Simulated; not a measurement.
TiO:
```yaml
crystal:
  lattice:
    - [0.00000, 2.09102, 2.09102]
    - [2.09102, 0.00000, 2.09102]
    - [2.09102, 2.09102, 0.00000]
  atoms:
    - { symbol: Ti, position: [0.00000, 0.00000, 0.00000] }
    - { symbol: O, position: [0.50000, 0.50000, 0.50000] }
```

Relaxed with LDA. Special points in fractions of this cell's reciprocal vectors: Γ (0.000, 0.000, 0.000); X (0.500, 0.000, 0.500); U (0.625, 0.250, 0.625); K (0.375, 0.375, 0.750); L (0.500, 0.500, 0.500); W (0.500, 0.250, 0.750).

Task: List the band energies nearest the Fermi level at these points for the unnamed program at the LDA level (PAW).

Result: In eV from the Fermi level; about four levels below and three above (degenerate sets whole), none deeper than 8.9 eV; … stands for higher levels left out; points with the same levels are listed once.

```csv
k,below,above
Γ,-5.89 -5.89 -5.89 -1.16 -1.16 -1.16,…
X,-8.38 -6.63 -6.63 -3.88,1.36 2.12 …
U,-8.36 -8.25 -7.45 -1.74,1.47 1.72 2.34
L,-8.21 -8.21,0.98 1.25 1.25
W,-8.01 -8.01 -0.31 -0.31,1.96 2.19 …
```

Space group Fm-3m (rock salt). The workflow started from an entry of the Crystallography Open Database (COD), which files this formula under 2 space groups. Its standing as an ambient phase is unchecked. The cell was relaxed with LDA under the symmetry of its start; of distortions, only those at the zone centre were tested. No spin polarisation was allowed. Without spin polarisation and U, an open-shell compound can come out a false metal.

Potentials: the later of the program's two PAW sets.
